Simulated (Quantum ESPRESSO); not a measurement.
Field gradients of NaCl from PBE PAW (JTH datasets; density from pw.x of a modified build of Quantum ESPRESSO, gradients reconstructed from it by a script), 30 Ha, k-mesh 7×7×7 through Γ:

```xyz
2
Lattice="0.0000 2.7661 2.8499 2.7661 0.0000 2.8499 2.7661 2.7661 0.0000" Properties=species:S:1:pos:R:3 pbc="T T T"
Na     0.0000     0.0000     0.0000
Cl     2.7661     2.7661     2.8499
```
The cell was made here from a computed Materials Project entry: strained by +2 % along the cube axis and by -1 % across it, atoms relaxed (PBE without dispersion, pw.x of Quantum ESPRESSO, symmetry kept). The parent is NaCl in Fm-3m. Stability against distortions was not tested.

Vzz is the sum of three terms, each taken along its main axis: the smooth valence density, the ions (nucleus and frozen core) with the augmentation charges of all other spheres, and the all-electron minus smooth density in the atom's own sphere. The split hangs on the datasets.  Cores are frozen. Na had no test against all-electron runs.

```json
[
 {"site": "Na (atom 1)", "smooth valence density": "0.022", "ions and other spheres": "-0.020", "own sphere": "?", "Vzz (a.u.)": "?"}
]
```

**Question.** Some entries are withheld; supply them.

**Answer.** 
- Na (atom 1), own sphere: 0.028
- Na (atom 1), Vzz (a.u.): 0.029
